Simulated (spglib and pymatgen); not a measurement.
Space group Pnma (No. 62); a = 5.4628 Å, b = 7.6364 Å, c = 5.3720 Å, α = β = γ = 90.00°

```json
[
 {"atom": "Ca", "site": "4c", "symmetry": ".m.", "x": "0.4576", "y": "0.2500", "z": "0.4909"},
 {"atom": "Ti", "site": "4b", "symmetry": "-1", "x": "0.0000", "y": "0.0000", "z": "0.5000"},
 {"atom": "O", "site": "4c", "symmetry": ".m.", "x": "0.0187", "y": "0.2500", "z": "0.5768"},
 {"atom": "O", "site": "8d", "symmetry": "1", "x": "0.2104", "y": "0.0402", "z": "0.2097"}
]
```

Q: Expand the sites to the full conventional cell.

A: 20 atoms, in fractional coordinates:

```json
[
 {"atom": "Ca", "x": "0.0424", "y": "0.7500", "z": "0.9909"},
 {"atom": "Ca", "x": "0.4576", "y": "0.2500", "z": "0.4909"},
 {"atom": "Ca", "x": "0.5424", "y": "0.7500", "z": "0.5091"},
 {"atom": "Ca", "x": "0.9576", "y": "0.2500", "z": "0.0091"},
 {"atom": "Ti", "x": "0.0000", "y": "0.0000", "z": "0.5000"},
 {"atom": "Ti", "x": "0.0000", "y": "0.5000", "z": "0.5000"},
 {"atom": "Ti", "x": "0.5000", "y": "0.0000", "z": "0.0000"},
 {"atom": "Ti", "x": "0.5000", "y": "0.5000", "z": "0.0000"},
 {"atom": "O", "x": "0.0187", "y": "0.2500", "z": "0.5768"},
 {"atom": "O", "x": "0.4813", "y": "0.7500", "z": "0.0768"},
 {"atom": "O", "x": "0.5187", "y": "0.2500", "z": "0.9232"},
 {"atom": "O", "x": "0.9813", "y": "0.7500", "z": "0.4232"},
 {"atom": "O", "x": "0.2104", "y": "0.0402", "z": "0.2097"},
 {"atom": "O", "x": "0.2104", "y": "0.4598", "z": "0.2097"},
 {"atom": "O", "x": "0.2896", "y": "0.5402", "z": "0.7097"},
 {"atom": "O", "x": "0.2896", "y": "0.9598", "z": "0.7097"},
 {"atom": "O", "x": "0.7104", "y": "0.0402", "z": "0.2903"},
 {"atom": "O", "x": "0.7104", "y": "0.4598", "z": "0.2903"},
 {"atom": "O", "x": "0.7896", "y": "0.5402", "z": "0.7903"},
 {"atom": "O", "x": "0.7896", "y": "0.9598", "z": "0.7903"}
]
```

The structure is the DFT-relaxed one (GGA, GGA+U or r2SCAN) of Materials Project entry mp-4019. By spglib and pymatgen, symprec 0.01 Å.
